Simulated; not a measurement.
SiO2 (space group Pbcn)

```yaml
crystal:
  lattice:
    - [4.08150, 0.00000, 0.00000]
    - [0.00000, 5.04075, 0.00000]
    - [0.00000, 0.00000, 4.49591]
  atoms:
    - { symbol: Si, position: [0.50000, 0.34791, 0.75000] }
    - { symbol: Si, position: [0.50000, 0.65209, 0.25000] }
    - { symbol: Si, position: [0.00000, 0.15209, 0.25000] }
    - { symbol: Si, position: [0.00000, 0.84791, 0.75000] }
    - { symbol: O, position: [0.26842, 0.61715, 0.58016] }
    - { symbol: O, position: [0.73158, 0.38285, 0.41984] }
    - { symbol: O, position: [0.23158, 0.88285, 0.08016] }
    - { symbol: O, position: [0.76842, 0.11715, 0.91984] }
    - { symbol: O, position: [0.76842, 0.88285, 0.41984] }
    - { symbol: O, position: [0.23158, 0.11715, 0.58016] }
    - { symbol: O, position: [0.73158, 0.61715, 0.91984] }
    - { symbol: O, position: [0.26842, 0.38285, 0.08016] }
```

The slice is a (010) plane (indices of the conventional cell) through the point (0.732, 0.617, 0.920) (fractional), spanned by u = [100] and v = [001] in vectors of this cell: u (4.08 Å) and v (4.50 Å, at 90° to u). It covers one period; positions are fractions (u, v).

The numbers are results of PBEsol (plane waves to 420 eV, PAW, scalar-relativistic), not measurements. k mesh 7×5×6. These are valence fields of a PAW run, semicore shells included where kept as valence: close to a nucleus they are smooth pseudo fields. SiO2 was relaxed with its symmetry unable to fall. This structure of SiO2 comes from the Materials Project and wasn't matched to a measured cell, so whether it has been observed is unchecked; the measured ambient cells at hand have space group No. 92 or 136 or 152 or 180.

Problem. Around which element is the density of the highest valence band (whole band, smooth part) largest on this plane?

Solution. O. Mean over a disc round each atom, of radius 0.45 times the shortest bond: O 0.071, Si 0.001 e/Å³.

Problem. Sketch the electron localisation function (ELF) on this plane as a map.

Solution. 
```
|xxx@@@%*-.           .=#@@%xx|
|xxx@@@%+:.           .-*%@@xx|
|%%%@@%#=:. ......... .:+%@@@%|
|@@@@%#+-...:--====-:...-*%@@@|
|%%%##+-...:=+*####*+-...-*%%%|
|#**+=-:..:=*#%%%%@%#+-...-+*#|
|==--:...:=*%%@@@@@@@#+:...:-=|
|.....  .-+%@@@%%%@@@@#=.  ...|
|       .=*%@@%xxxx%@@%+:.    |
|       .=#@@@xxxxxx@@%*-.    |
|       .=#@@@xxxxxx@@%*-.    |
|       .-*@@@xxxxxx@@%+-.    |
|        :+%@@@xxxx%@@%+-.    |
|.       .=#@@@@@@@@@@#+:.....|
|..      .:*%@@@@@@@@@#+:.....|
|..       .=*%%@@@@@@%*=:.::::|
|:..       :=+#%%@@@@#+:..::::|
|:..        .-=+*###*+:. ..:-:|
|:..         .::-=+=-:.xx..:::|
|:..          ..::::. xxxx..::|
|...           ..... xxxxx ..:|
|...           ..::..xxxxx ...|
|:..           ..:::..xxxx..::|
|=-:..         .:::::.  ..-=++|
|#*+=:.        ..:--:...:=*#%#|
|@%##+-.       ..::::..:=*%@@@|
|@@@%#+-.      ...:::.:-+%@@@@|
|@@@@@#=:       ......:-*%@@@@|
|%@@@@%*-.       .....:-*%@@@%|
|xxx@@@#=.           ..=*%@@xx|
|xxx@@@%+:            .=#%@%xx|
|xxx@@@%*:.           .=#@@%xx|
```
Scale: ten equal steps from 0.01 (start of ' ') to 0.85 (end of '@'), in the order ' .:-=+*#%@'. Values: electron localisation function (ELF). The map has 29 points along u (one character each, u = 0 at the left) and 32 along v (v = 0 in the bottom row). Points within 0.4 Å of a nucleus are blanked (x), as the pseudised field means little there.
